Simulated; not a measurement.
Given:

YCo₂:
```
CELL_PARAMETERS angstrom
      0.00000     3.58718     3.58718
      3.58718     0.00000     3.58718
      3.58718     3.58718     0.00000
ATOMIC_POSITIONS crystal
  Y  0.00000 0.00000 0.00000
  Y  0.25000 0.25000 0.25000
  Co 0.62500 0.62500 0.12500
  Co 0.62500 0.12500 0.62500
  Co 0.62500 0.62500 0.62500
  Co 0.12500 0.62500 0.62500
```
The run is spin-polarised.

This is the r²SCAN-relaxed structure.

Q: All from plane-wave PAW r²SCAN, unless another level is named. Estimate the magnetic order.

A: ferrimagnetic.

Space group Fd-3m (cubic Laves (MgCu2 type)). The first step of the workflow began from a Materials Project structure, measured or hypothetical; the Crystallography Open Database files this formula in space group No. 227, but the cells were not matched. Its standing as an ambient phase is unchecked. Symmetry was held in the r²SCAN relaxation, as lowered by the spin order; whether a distortion lowers the energy is not shown. The final state is ferrimagnetic, chosen from 4 collinear starts compared on coarse meshes (ties went to the first, and starts can fall back to one state), not a proven ground state. Other orbital occupations within this spin state were not tried. For itinerant 3d metals, meta-GGAs of the SCAN family and hybrids are commonly reported to give too large moments. In experiment, bulk YCo₂ is an exchange-enhanced Pauli paramagnet with no magnetic order.

Potentials: the later of the program's two PAW sets.
